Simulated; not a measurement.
Input file for the program:

Input:
```yaml
crystal:
  lattice:
    - [0.0, 2.4995487243, 2.4995487243]
    - [2.4995487243, 0.0, 2.4995487243]
    - [2.4995487243, 2.4995487243, 0.0]
  atoms:
    - { symbol: Ir, position: [0.0, 0.0, 0.0] }
    - { symbol: Al, position: [0.5, 0.5, 0.5] }
kpoints:
  mp_grid: { grid: [10, 10, 10] }
  band_path:
    path:
      - [[0.0, 0.0, 0.0], [0.5, 0.0, 0.5], [0.625, 0.25, 0.625]]  # Γ-X-U
      - [[0.375, 0.375, 0.75], [0.0, 0.0, 0.0], [0.5, 0.5, 0.5], [0.5, 0.25, 0.75], [0.5, 0.0, 0.5]]  # K-Γ-L-W-X
    npoints: 12
basis: { ecutwfc: 600, xc_grid: 2 }
hamiltonian:
  xc: pbesol
  pseudopotentials: { paw: { folder: ./paw }, kind: paw_fr }
magnetization: { noncollinear: true, spin_orbit: true }
scf:
  n_extra_bands: 12
  convergence: { dr2_threshold: 0.0000000001 }
  occupations: { method: gaussian, width: 0.05 }
output: { eigenvalues: true }
```

Output (shortened):

```
Pseudopotential: Ir, paw, valence charge 17
Pseudopotential: Al, paw, valence charge 3
Functional definition: PBEsol
non-collinear run that drives no moment, with spin-orbit …
Crystal: 2 atoms, lattice volume = 31.233 Å³
Basis set: ecut = 600 eV, 1037 PW (Γ), exchange–correlation on 60×60×60 points (8 copies of the dense FFT grid, shifted against one another)
Bands: 32, of which v1, the nominal top of the filled ones, is band 20 counted from 1 (19 counted from 0)
Symmetry: 48 space group operations + 48 with time reversal
k-points: 47 of 1000
Projection manifold: j_resolved (fully-relativistic pseudo-atomic orbitals)
SCF iter   1: F=—  HF=-12356.270414 eV  |F-HF|=—  |Δ(HF+E_count)|=         —  Δρ=2.15e-2  dr2=1.91e-1  dr2_m=0.00e0 (ungated)  ethr=3.10e-3  |M|=0.00e0 ∫|m|=0.00e0 μB  |m|>n=0.0e0 m-floor=0.0e0 τ_xc=0.0e0  β_m=0.30  ⟨swp⟩=6.4  Hψ=4606  notcnv=0  defer=38
preconditioner: auto → none
SCF iter   2: F=—  HF=-12356.214283 eV  |F-HF|=—  |Δ(HF+E_count)|=   5.61e-2  Δρ=1.44e-2  dr2=5.14e-2  dr2_m=0.00e0 (ungated)  ethr=9.57e-4  |M|=0.00e0 ∫|m|=0.00e0 μB  |m|>n=0.0e0 m-floor=0.0e0 τ_xc=0.0e0  β_m=0.40  ⟨swp⟩=2.0  Hψ=1086  notcnv=0  defer=266
SCF iter   3: F=—  HF=-12356.181683 eV  |F-HF|=—  |Δ(HF+E_count)|=   3.26e-2  Δρ=6.56e-3  dr2=1.49e-2  dr2_m=0.00e0 (ungated)  ethr=2.57e-4  |M|=0.00e0 ∫|m|=0.00e0 μB  |m|>n=0.0e0 m-floor=0.0e0 τ_xc=0.0e0  β_m=0.46  ⟨swp⟩=3.0  Hψ=1138  notcnv=0  defer=270
SCF iter   4: F=—  HF=-12356.171276 eV  |F-HF|=—  |Δ(HF+E_count)|=   1.04e-2  Δρ=1.29e-3  dr2=2.42e-4  dr2_m=0.00e0 (ungated)  ethr=7.46e-5  |M|=0.00e0 ∫|m|=0.00e0 μB  |m|>n=0.0e0 m-floor=0.0e0 τ_xc=0.0e0  β_m=0.66  ⟨swp⟩=2.1  Hψ=1032  notcnv=0  defer=270
SCF iter   5: F=—  HF=-12356.171118 eV  |F-HF|=—  |Δ(HF+E_count)|=   1.58e-4  Δρ=1.75e-4  dr2=1.20e-5  dr2_m=0.00e0 (ungated)  ethr=1.21e-6  |M|=0.00e0 ∫|m|=0.00e0 μB  |m|>n=0.0e0 m-floor=0.0e0 τ_xc=0.0e0  β_m=0.61  ⟨swp⟩=2.7  Hψ=1102  notcnv=0  defer=270
SCF iter   6: F=—  HF=-12356.171112 eV  |F-HF|=—  |Δ(HF+E_count)|=   5.50e-6  Δρ=1.50e-5  dr2=5.05e-8  dr2_m=0.00e0 (ungated)  ethr=6.02e-8  |M|=0.00e0 ∫|m|=0.00e0 μB  |m|>n=0.0e0 m-floor=0.0e0 τ_xc=0.0e0  β_m=0.81  ⟨swp⟩=2.1  Hψ=842  notcnv=0  defer=270
SCF iter   7: F=—  HF=-12356.171112 eV  |F-HF|=—  |Δ(HF+E_count)|=   2.00e-7  Δρ=7.38e-7  dr2=5.89e-11  dr2_m=0.00e0 (ungated)  ethr=1.00e-12  |M|=0.00e0 ∫|m|=0.00e0 μB  |m|>n=0.0e0 m-floor=0.0e0 τ_xc=0.0e0  β_m=0.84  ⟨swp⟩=7.8  Hψ=3663  notcnv=0
SCF iter   8: F=-12356.171112 eV  HF=-12356.171112 eV  |F-HF|=5.46e-12  |Δ(HF+E_count)|=  7.28e-12  Δρ=9.55e-8  dr2=6.89e-13  dr2_m=0.00e0 (ungated)  ethr=1.00e-12  |M|=0.00e0 ∫|m|=0.00e0 μB  |m|>n=0.0e0 m-floor=0.0e0 τ_xc=0.0e0  ⟨swp⟩=1.0  Hψ=1558  notcnv=0
SCF 1 converged in 8 iterations: F = -12356.171112 eV  dr2 = 6.89e-13
NSCF: frozen V_eff on 74 k-points
SCF converged after 8 iterations
Magnetization: |M| = 0.0000 μB,  M = (+0.0000, +0.0000, +0.0000) μB
Absolute magnetization: 0.0000 μB (∫|m|)
  site 0: m = (+0.0000, +0.0000, +0.0000) μB, |m| = 0.0000 μB  (R = 1.03 Å)
  site 1: m = (+0.0000, +0.0000, +0.0000) μB, |m| = 0.0000 μB  (R = 1.03 Å)
Free energy (F): -12356.171112 eV
Harris-Foulkes:  -12356.171112 eV  (|F-HF|=5.46e-12)
Internal energy: -12356.171110 eV  (E = F + TS)
E sigma→0 (E₀):  -12356.171111 eV
Entropy (-TS):   -0.000002 eV (-0.001 meV/atom)
Fermi energy:    14.654652 eV
--- Per-component energies (eV) ---
  E_band       = -222.493592
  E_kinetic    = 555.215426
  E_local      = -1814.273933  (includes V_loc(G=0)·N_el)
  E_nonlocal   = 211.952948
  E_hartree    = 697.111387
  E_xc         = -262.187684
  E_vxc        = -280.404818  (∫ρ·V_xc dr)
  E_paw        = -9616.431190  (= ΣΔE_a)
  E_vpaw       = -289.206057  (= ΣTr[D̂ρ^β])
  E_aug_tail   = 0.000052  (compensation charges beyond the density's cutoff)
  E_ewald      = -2127.847699
  E_core_change = 0.289584  (= ΣΔE_core)
  E_smearing   = -0.000002  (= −TS)
  E_closure    =  0.000000  (closes the sum)
  Σ components = -12356.171112   (vs F -12356.171112, Δ=0.00e0)
  [band-id]    e_kinetic+e_local+e_nonlocal+2·e_hartree+e_vxc+e_vpaw+e_augmentation_tail = -222.493609   (vs E_band -222.493592, Δ=-1.73e-5)
--- Band table (eV; the first three rows and the last of 47) ---
  k-point 0: bands = ["-76.4745", "-76.4745", "-43.3834", "-43.3834", "-29.8543", "-29.8543", "-29.8543", "-29.8543", "4.6447", "4.6447", "11.4869", "11.4869", "11.4869", "11.4869", "12.3723", "12.3723", "12.5800", "12.5800", "12.5800", "12.5800", "20.3988", …
  k-point 1: bands = ["-76.4744", "-76.4744", "-43.3841", "-43.3841", "-29.8586", "-29.8586", "-29.8553", "-29.8553", "4.8560", "4.8560", "11.4651", "11.4651", "11.4677", "11.4677", "12.3951", "12.3951", "12.4501", "12.4501", "12.6159", "12.6159", "20.0609", …
  k-point 2: bands = ["-76.4741", "-76.4741", "-43.3860", "-43.3860", "-29.8698", "-29.8698", "-29.8579", "-29.8579", "5.4737", "5.4737", "11.2946", "11.2946", "11.3436", "11.3436", "12.1105", "12.1105", "12.6128", "12.6128", "12.8296", "12.8296", "18.5980", …
  k-point 46: bands = ["-76.4731", "-76.4731", "-43.3932", "-43.3932", "-29.8956", "-29.8956", "-29.8837", "-29.8837", "8.7977", "8.7977", "10.7028", "10.7028", "11.0426", "11.0426", "11.6416", "11.6416", "14.1240", "14.1240", "14.2557", "14.2557", "15.4723", …
```

Cost: around 14 core-seconds (rough) on shared cores.

Space group Fm-3m (rock salt). The start of the workflow was typed in or built on a structure type; neither database checked (COD, Materials Project) lists it. Whether it is the stable phase at ambient conditions was not checked. The PBEsol relaxation kept the symmetry of its start. At this level the phase is mechanically unstable. No spin polarisation was allowed.

Potentials: the earlier of the program's two PAW sets. The files were generated under PBE; for other functionals the program regenerates the frozen cores, and for LDA and PBEsol the local potential too.

The program is a plane-wave DFT code.
